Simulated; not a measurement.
CoPdO2:
```cif
data_Co3O6Pd3
_chemical_formula_sum 'Pd3 Co3 O6'
_space_group_name_H-M_alt 'R-3m :H'
_space_group_IT_number 166
_space_group_name_Hall '-R 3 2"'
_cell_length_a 2.82971
_cell_length_b 2.82971
_cell_length_c 17.60842
_cell_angle_alpha 90.000
_cell_angle_beta 90.000
_cell_angle_gamma 120.000
loop_
_atom_site_label
_atom_site_type_symbol
_atom_site_symmetry_multiplicity
_atom_site_Wyckoff_symbol
_atom_site_fract_x
_atom_site_fract_y
_atom_site_fract_z
_atom_site_occupancy
Pd1 Pd 3 a 0.00000 0.00000 0.00000 1
Co1 Co 3 b 0.00000 0.00000 0.50000 1
O1 O 6 c 0.00000 0.00000 0.11268 1
```
(The calculation used a cell of 4 atoms; values per cell refer to that cell.)

Relaxed at zero pressure with plane-wave PAW HSE06.

Task: The volume is lowered by 6 % and shape and atoms relax at that volume. What pressure results, and how do the axes share the change?

Result: 16.1 GPa; a -2.5 %, b -2.5 %, c -1.1 %; the energy rises by 29 meV/atom.

Task: Give the new structure.

Result: 
Space group R-3m, hexagonal axes (No. 166); a = b = 2.759 Å, c = 17.417 Å, α = β = 90.00°, γ = 120.00°

| atom | site | symmetry | x | y | z |
|---|---|---|---|---|---|
| Pd | 3a | -3m | 0.0000 | 0.0000 | 0.0000 |
| Co | 3b | -3m | 0.0000 | 0.0000 | 0.5000 |
| O | 6c | 3m | 0.0000 | 0.0000 | 0.1119 |

The phase is kept; no other phase was compared at this pressure.

The HSE06 relaxation kept the symmetry of its start. The workflow began spin-polarised and lost its moments. The hybrid run found no gap, on a 10 × 10 × 10 k-mesh.

Potentials: the later of the program's two PAW sets.
